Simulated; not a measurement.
SnTe structure problem

```
CELL_PARAMETERS angstrom
      2.26319     1.30665     3.74726
     -2.26319     1.30665     3.74726
      0.00000    -2.61331     3.74726
ATOMIC_POSITIONS crystal
  Sn 0.75822 0.75822 0.75822
  Te 0.24178 0.24178 0.24178
```

Question: Give it as an XYZ file.

Answer: 
```xyz
2
Lattice="2.2632 1.3067 3.7473 -2.2632 1.3067 3.7473 0.0000 -2.6133 3.7473" Properties=species:S:1:pos:R:3 pbc="T T T"
Sn     0.0000     0.0000     8.5238
Te     0.0000     0.0000     2.7180
```

Relaxed structure: PBE, not spin-polarised, no dispersion term. These elements were put into this structure type; it need not be a real phase. Worked out with spglib and pymatgen to 0.01 Å.
